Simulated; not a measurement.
SiNi$_{3}$:
Space group Pm-3m (No. 221); a = 3.4607 Å, b = 3.4607 Å, c = 3.4607 Å, α = 90.00°, β = 90.00°, γ = 90.00°

```
atom  site  symmetry       x       y       z
----  ----  --------  ------  ------  ------
Si      1a      m-3m  0.0000  0.0000  0.0000
Ni      3c    4/mm.m  0.0000  0.5000  0.5000
```

Relaxed with the unnamed program at the HSE06 level (PAW). Indices refer to the conventional cell of Pm-3m, a = 3.461 Å, b = 3.461 Å, c = 3.461 Å, α = 90.00°, β = 90.00°, γ = 90.00°.

Problem. Simulate the powder diffraction pattern (Cu Kα, λ = 1.54184 Å; lines above 1 %) up to 2θ = 90°.

Solution. Simulated powder pattern, Cu Kα, λ = 1.54184 Å (kinematic, ideal powder, no thermal factors, no anomalous dispersion; the 30 strongest lines at most, above 1 %, up to 2θ = 90°):

```tsv
2θ (°)	d (Å)	I/Imax (%)	hkl
25.74	3.461	9.3	(100)
36.73	2.447	7.5	(110)
45.39	1.998	100	(111)
52.91	1.730	46	(200)
59.75	1.548	3.3	(210)
66.14	1.413	2.3	(211)
78.11	1.224	27	(220)
83.87	1.154	1.3	(221)+(300)
```

The HSE06 relaxation kept the symmetry of its start. The workflow began spin-polarised and lost its moments. The hybrid run found no gap, on a coarse k-mesh.

Potentials: the later of the program's two PAW sets.
